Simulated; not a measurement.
A run. Input:

Input:
```yaml
crystal:
  lattice:
    - [3.2409451953, 0.0, 0.0]
    - [-1.6204725976, 2.8067408714, 0.0]
    - [0.0, 0.0, 3.1952346012]
  atoms:
    - { symbol: Mo, position: [0.0, 0.0, 0.0] }
    - { symbol: P, position: [0.6666666667, 0.3333333333, 0.5] }
kpoints:
  mp_grid: { grid: [14, 14, 13] }
  band_path:
    path:
      - [[0.0, 0.0, 0.0], [0.5, 0.0, 0.0], [0.3333333333, 0.3333333333, 0.0], [0.0, 0.0, 0.0], [0.0, 0.0, 0.5], [0.5, 0.0, 0.5], [0.3333333333, 0.3333333333, 0.5], [0.0, 0.0, 0.5]]  # Γ-M-K-Γ-A-L-H-A
      - [[0.5, 0.0, 0.5], [0.5, 0.0, 0.0]]  # L-M
      - [[0.3333333333, 0.3333333333, 0.5], [0.3333333333, 0.3333333333, 0.0]]  # H-K
    npoints: 12
basis: { xc_grid: 2 }
hamiltonian:
  xc: pbe
  pseudopotentials: { kind: paw }
scf:
  n_extra_bands: 8
  convergence: { dr2_threshold: 0.0000000001 }
  occupations: { method: gaussian, width: 0.05 }
checkpoint: { write: metal.run }
output:
  forces: true
  stress: true
  eigenvalues: true
  cutoff_correction: 700 eV
  dos:
    e_range: [-15.0, 12.0]
    de: 0.05
    nscf_kmesh: { grid: [22, 22, 19] }
    projected: { site_lists: { cell: [Mo, P] } }
```

Output (shortened):

```
Pseudopotential: Mo, paw, valence charge 14
Pseudopotential: P, paw, valence charge 5
Functional definition: PBE
Crystal: 2 atoms, lattice volume = 29.065 Å³
Basis set: ecut = 420 eV, 575 PW (Γ), exchange–correlation on 48×48×48 points (8 copies of the dense FFT grid, shifted against one another)
Bands: 18, of which v1, the nominal top of the filled ones, is band 10 counted from 1 (9 counted from 0)
Symmetry: 12 space group operations
Space group: P-6m2 (ITA 187), of the structure as read, at distance tolerance 3.1e-5 Å
k-points: 168 of 2548 (time reversal used)
SCF iter   1: F=—  HF=-5713.066453 eV  |F-HF|=—  |Δ(HF+E_count)|=         —  Δρ=6.67e-3  dr2=5.12e-3  ethr=1.77e-3  ⟨swp⟩=6.0  Hψ=17240  notcnv=0  defer=89
preconditioner: auto → none
SCF iter   2: F=—  HF=-5713.067419 eV  |F-HF|=—  |Δ(HF+E_count)|=   9.66e-4  Δρ=3.95e-3  dr2=2.20e-3  ethr=2.69e-5  ⟨swp⟩=1.3  Hψ=4419  notcnv=0  defer=151
SCF iter   3: F=—  HF=-5713.068059 eV  |F-HF|=—  |Δ(HF+E_count)|=   6.41e-4  Δρ=5.56e-4  dr2=6.86e-5  ethr=1.16e-5  ⟨swp⟩=2.3  Hψ=3588  notcnv=0  defer=151
SCF iter   4: F=—  HF=-5713.068038 eV  |F-HF|=—  |Δ(HF+E_count)|=   2.17e-5  Δρ=1.10e-4  dr2=1.70e-6  ethr=3.61e-7  ⟨swp⟩=2.1  Hψ=3990  notcnv=0  defer=151
SCF iter   5: F=—  HF=-5713.068038 eV  |F-HF|=—  |Δ(HF+E_count)|=   4.45e-7  Δρ=2.54e-5  dr2=1.73e-7  ethr=8.96e-9  ⟨swp⟩=2.0  Hψ=4102  notcnv=0  defer=151
SCF iter   6: F=—  HF=-5713.068038 eV  |F-HF|=—  |Δ(HF+E_count)|=   3.91e-8  Δρ=4.37e-6  dr2=6.15e-9  ethr=9.09e-10  ⟨swp⟩=2.8  Hψ=4156  notcnv=0  defer=151
SCF iter   7: F=-5713.068038 eV  HF=-5713.068038 eV  |F-HF|=7.00e-11  |Δ(HF+E_count)|=  8.61e-10  Δρ=5.63e-7  dr2=9.30e-11  ethr=1.00e-12  ⟨swp⟩=7.8  Hψ=14607  notcnv=0
SCF 1 converged in 7 iterations: F = -5713.068038 eV  dr2 = 9.30e-11
NSCF: frozen V_eff on 111 k-points
NSCF: frozen V_eff on 520 k-points
SCF converged after 7 iterations
Free energy (F): -5713.068038 eV
Harris-Foulkes:  -5713.068038 eV  (|F-HF|=7.00e-11)
Internal energy: -5713.067048 eV  (E = F + TS)
E sigma→0 (E₀):  -5713.067543 eV
Entropy (-TS):   -0.000990 eV (-0.495 meV/atom)
Estimated correction to a cutoff of 700 eV: -0.001599 eV
Fermi energy:    16.997321 eV
--- Per-component energies (eV) ---
  E_band       = -67.024364
  E_kinetic    = 516.618183
  E_local      = -1034.961740  (includes V_loc(G=0)·N_el)
  E_nonlocal   = 176.229299
  E_hartree    = 359.790955
  E_xc         = -247.238878
  E_vxc        = -292.864041  (∫ρ·V_xc dr)
  E_paw        = -3770.776238  (= ΣΔE_a)
  E_vpaw       = -151.628338  (= ΣTr[D̂ρ^β])
  E_aug_tail   = 0.000053  (compensation charges beyond the density's cutoff)
  E_ewald      = -1712.728682
  E_smearing   = -0.000990  (= −TS)
  E_closure    = 0.000000  (closes the sum)
  Σ components = -5713.068038   (vs F -5713.068038, Δ=0.00e0)
  [band-id]    e_kinetic+e_local+e_nonlocal+2·e_hartree+e_vxc+e_vpaw+e_augmentation_tail = -67.024675   (vs E_band -67.024364, Δ=-3.10e-4)
--- Forces (eV/Å), atoms counted from 1 ---
  atom   1  Mo     0.00000000     0.00000000     0.00000000
  atom   2  P      0.00000000     0.00000000     0.00000000
  max |Σ_I F_I| component: 2.59e-16 eV/Å
--- Stress (GPa, compression-positive) ---
        0.002162       0.000000       0.000000
        0.000000       0.002162       0.000000
        0.000000       0.000000      -0.155490
  P = ⅓ Tr σ = -0.0504 GPa (-0.504 kbar)
--- Band table (eV; the first three rows and the last of 168) ---
  k-point 0: bands = ["-44.1981", "-18.3395", "-18.1453", "-18.1453", "3.1645", "12.9065", "13.7201", "13.7201", "16.3321", "17.2758", "17.2758", "21.0748", "21.0748", "22.4808", "25.8785", "25.8785", "25.9046", "30.5443"]
  k-point 1: bands = ["-44.1970", "-18.3563", "-18.1439", "-18.1439", "3.2598", "12.7886", "13.7650", "13.7650", "16.2812", "17.0301", "17.0301", "21.2687", "21.2687", "22.5656", "25.7746", "25.7746", "26.2808", "30.8630"]
  k-point 2: bands = ["-44.1939", "-18.4024", "-18.1398", "-18.1398", "3.5376", "12.3771", "13.8924", "13.8924", "16.2982", "16.4895", "16.4895", "21.5051", "21.5051", "22.7967", "25.8071", "25.8071", "27.2617", "31.6018"]
  k-point 167: bands = ["-44.1465", "-18.5417", "-18.3561", "-18.3029", "6.2128", "10.2862", "11.3437", "13.6929", "15.6912", "18.5511", "20.1737", "20.7583", "21.3743", "21.9851", "22.8347", "27.1090", "28.5787", "31.7890"]
```

Cost: about 30 core-seconds (a rough figure) on shared cores.

The cell keeps a stress of up to 0.2 GPa. The cell was relaxed with PBE under the symmetry of its start. No spin polarisation was allowed. Spin–orbit coupling is left out wherever it is not named.

Potentials: the later of the program's two PAW sets.

The program is a plane-wave DFT code.
